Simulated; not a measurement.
BP (zinc blende, F-43m) at seven volumes, plane-wave PAW PBE, scaled uniformly. One row is withheld.

| V (Å³/atom) | P (GPa) | gap on the k-mesh (eV) |
|---|---|---|
| 10.705 | 18.24 | 1.12 |
| 11.058 | 11.25 | 1.17 |
| 11.410 | 5.21 | 1.21 |
| 11.763 | -0.01 | 1.25 |
| 12.116 | -4.53 | 1.29 |
| 12.469 | -8.45 | 1.33 |
| 12.822 | ? | ? |

Fit the shown pressures and predict the withheld one.

P = (3/2)B₀(x^(7/2) − x^(5/2))[1 + (3/4)(B′ − 4)(x − 1)] with x = (V₀/V)^(2/3). Least squares on the six rows gives V₀ = 11.762 Å³/atom, B₀ = 162 GPa, B′ = 3.81. At V = 12.822, x = 0.9441 and P = -11.86 GPa. The run itself gave -11.83 GPa.

Do the same for the gap.

A parabola in y = ln(V/V₀) gives E_g = 1.25 + (1.3)y + (0)y² eV; with these rounded coefficients, y = 0.0863 gives 1.36 eV. The run gave 1.36 eV.

The cell was relaxed with PBE under the symmetry of its start; phonons on a q-mesh show no instability.

Potentials: the later of the program's two PAW sets.
